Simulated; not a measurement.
**Bi-209 NMR of the central transition in BiTe**

Cell: a COD entry, its atoms then relaxed with PBE in this cell.

Space group P-3m1 (No. 164); a = 4.4220, c = 24.0500 Å, γ = 120.00°.

| site | Wyckoff | site symmetry | x | y | z |
| --- | --- | --- | --- | --- | --- |
| Bi1 | 2c | 3m. | 0.0000 | 0.0000 | 0.1248 |
| Bi3 | 2d | 3m. | 0.3333 | 0.6667 | 0.2916 |
| Bi5 | 2d | 3m. | 0.6667 | 0.3333 | 0.4650 |
| Te7 | 2d | 3m. | 0.3333 | 0.6667 | 0.0536 |
| Te9 | 2d | 3m. | 0.6667 | 0.3333 | 0.2087 |
| Te11 | 2c | 3m. | 0.0000 | 0.0000 | 0.3636 |

One atom of each set is listed.

Method: Kohn–Sham DFT, PBE, plane waves and PAW, scalar-relativistic, 420 eV cutoff, Γ-centred 11×11×2 k-points, Fermi–Dirac smearing 0.05 eV.

Bi-209 has I = 9/2 and Q = -516.0 mb (Pyykkö 2018); at 11.7 T its Larmor frequency is ν₀ = 81.5 MHz (from the bare nuclear moment; shielding lowers the observed one by a per cent or two). Only the quadrupole interaction is simulated: positions count from each site's isotropic chemical shift, and shift anisotropy, dipolar and J coupling are left out, though they dominate static lines narrower than about 10 kHz.

The Bi sites: Bi1 (2 atoms; 6 Te at 3.07–3.25 Å); Bi3 (2 atoms; 6 Te at 3.08–3.24 Å); Bi5 (2 atoms; 3 Bi at 3.06 Å, 3 Te at 3.53 Å).

Fitted components of the simulated spectrum:

```
component  |C_Q| (MHz)     η
        A         9.62  0.00
        B         32.7  0.00
        C         78.1  0.00
```

Task: Which site most likely gives which component?

Result: By the calculation, A is Bi1, B is Bi3, C is Bi5. An axis of threefold or higher order runs through Bi1, Bi3 and Bi5, so V_zz lies along it and η is zero.

Spin–orbit coupling is left out, which by the program's warning shifts gradients at and beside heavy atoms such as Bi by some per cent, and by up to a factor of two. Newer work puts Q(²⁰⁹Bi) near −420 mb, which would lower these couplings by about a fifth. With a gap of 0.16 eV under a smearing of 0.05 eV the band edges are partly filled, so small gradients can hang on the smearing and the k-mesh.

Timing: the run behind this (12 atoms in its input) took 1.8 min on 4 threads of Intel Xeon Platinum 8259CL (Skylake/Cascade Lake), with a peak memory of 2.1 GiB. Command: `dft run input.yaml --threads 4 --pin off --max-ram 8192MiB --backend cpu --events-out ev --progress --plain --runs-dir out`. The host was shared, so the time is rough. The program was a development build.
